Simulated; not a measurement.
SbPd:
```xyz
2
Lattice="3.3573 0.0000 0.0000 0.0000 3.3573 0.0000 0.0000 0.0000 3.3573" Properties=species:S:1:pos:R:3 pbc="T T T"
Pd     0.0000     0.0000     0.0000
Sb     1.6786     1.6786     1.6786
```

Relaxed with PBEsol. Special points in fractions of this cell's reciprocal vectors: Γ (0.000, 0.000, 0.000); X (0.000, 0.500, 0.000); M (0.500, 0.500, 0.000); R (0.500, 0.500, 0.500).

List the band energies nearest the Fermi level at these points for plane-wave PAW PBEsol.

In eV from the Fermi level; about four levels below and three above (degenerate sets whole), none deeper than 8.9 eV; points with the same levels are listed once.

| k | below | above |
|---|---|---|
| Γ | -3.92 -3.92 -2.40 -2.40 -2.40 | 0.83 0.83 0.83 |
| X | -3.56 -3.56 -2.38 -1.50 | 4.67 4.67 6.72 |
| M | -2.92 -2.92 -1.75 -1.18 | 1.10 3.93 9.46 9.46 |
| R | -5.70 -5.70 -5.70 -1.71 -1.71 | 1.80 1.80 1.80 |

Space group Pm-3m (CsCl type). The cell is a constructed one: a structure type filled with these elements; neither database checked (COD, Materials Project) lists it. COD files the formula under space group No. 194. Its standing as an ambient phase is unchecked. The cell was relaxed with PBEsol under the symmetry of its start; its stability against distortions is not shown here. The run is not spin-polarised. Scalar-relativistic: spin–orbit coupling is off unless named, which matters more the heavier the elements.

Potentials: the earlier of the program's two PAW sets. The files were generated under PBE; for other functionals the program regenerates the frozen cores, and for LDA and PBEsol the local potential too.
